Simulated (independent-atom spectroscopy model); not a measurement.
Microprobe k-ratios of La₂Zr₂O₇

Material: La₂Zr₂O₇, density 6.023 g/cm³ (from a DFT-relaxed cell). k-ratios are calculated against notional pure-element standards by Monte Carlo with 8000 tracks; absorption is included, secondary fluorescence is not, and H to Be give no line. Absorption of lines under 1 keV comes from tables that are poor there, so their k-ratios are uncertain by tens of per cent; lines near an edge of the matrix are ill-defined too.

Input settings:

```yaml
task: "epma"
elements: ["La", "Zr", "O"]
counts: [2, 2, 7]
density: 6.023   # g/cm^3
beam_energy: 25.0   # keV
take_off_angle: 40   # deg
```

Beam 25 keV at normal incidence, take-off angle 40°.

```
 line  mass share (%)  k-ratio  k / mass fraction  escaping fraction  mean depth (nm)
La Lα            48.5    0.429               0.88               0.83              620
Zr Lα            31.9    0.218               0.68               0.45              690
 O Kα            19.6   0.0577               0.29               0.10              740
```

Run: 1.5 s of CPU time on 1 thread of Intel(R) Xeon(R) Processor @ 2.60GHz (shared host), peak memory 0.87 GiB. The time includes the standards where they had not yet been cached.
